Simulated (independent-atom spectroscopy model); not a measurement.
X-ray reflectivity of LiNbO₃ / Si

Model calculation of the specular X-ray reflectivity by Parratt recursion with Névot-Croce roughness and Henke factors; no beam divergence or background; θ is the grazing angle of incidence, not 2θ. Photon energy 8047.8 eV; layers from the top.

| layer | density (g/cm³) | thickness (nm) | roughness of its top (nm) |
| --- | --- | --- | --- |
| LiNbO₃ | 4.58 | 7.12 | 0.18 |
| Si | 2.33 | substrate | 0.94 |

(θ (°), log₁₀ R): (0.100, -0.01), (0.150, -0.02), (0.200, -0.04), (0.250, -0.31), (0.300, -0.57), (0.350, -0.83), (0.400, -1.10), (0.450, -1.39), (0.500, -1.71), (0.550, -2.06), (0.600, -2.43), (0.650, -2.76), (0.700, -2.94), (0.750, -2.95), (0.800, -2.92), (0.850, -2.92), (0.900, -2.96), (0.950, -3.03), (1.000, -3.14), (1.050, -3.27), (1.100, -3.42), (1.150, -3.58), (1.200, -3.72), (1.250, -3.82), (1.300, -3.88), (1.350, -3.92), (1.400, -3.94), (1.450, -3.98), (1.500, -4.02), (1.550, -4.07), (1.600, -4.14), (1.650, -4.21), (1.700, -4.28), (1.750, -4.36), (1.800, -4.42), (1.850, -4.48), (1.900, -4.53), (1.950, -4.58), (2.000, -4.62), (2.050, -4.66)

The reflectivity stays below one half from 0.25° on. Away from its ends the grid shows 1 minimum deeper than 0.02 in log₁₀ R, and log₁₀ R is -4.7 at 2.05°.
